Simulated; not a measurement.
MoW3Se8 (P-6m2) at 2 levels of theory

One geometry, relaxed with PBE; plane waves with PAW potentials, scalar-relativistic. No spin polarisation. Gaps are the least over mesh and band path; pressure is positive in compression.

```
Mo W Se
1.0
     3.32071    0.00000    0.00000
    -1.66036    2.87582    0.00000
     0.00000    0.00000   30.44470
Mo W Se
1 3 8
Direct
  0.33333 0.66667 0.50000
  0.66667 0.33333 0.25030
  0.66667 0.33333 0.74970
  0.33333 0.66667 0.00000
  0.33333 0.66667 0.30543
  0.33333 0.66667 0.80482
  0.66667 0.33333 0.05512
  0.66667 0.33333 0.55481
  0.33333 0.66667 0.19518
  0.33333 0.66667 0.69457
  0.66667 0.33333 0.94488
  0.66667 0.33333 0.44519
```

| level | cutoff (eV) | k mesh | gap (eV) | pressure (GPa) |
| --- | --- | --- | --- | --- |
| PBE | 420 | 12×12×1 | 1.21 | 0.0 |

Problem. What comes out on the same cell with LDA?

Solution.
```json
{"level": "LDA", "cutoff (eV)": "420", "k mesh": "12×12×1", "gap (eV)": "1.22", "pressure (GPa)": "-5.9"}
```

Spin-orbit coupling matters for the bands of heavy elements and is left out. The cell holds layers, chains or molecules and no dispersion correction was added, so their binding is poorly described.

The cell was found from a structure generator's guess, not taken from experiment.

Wall-clock times with 12 atoms in the input, where recorded: LDA single point, 3.4 min; PBE single point, 6.5 min; PBE cell relaxation, 9.2 min. They ran on 4 threads of Intel Xeon at 2.5 GHz (Skylake/Cascade Lake). This isn't a like-for-like benchmark. The hosts were shared, and the program was a development build.
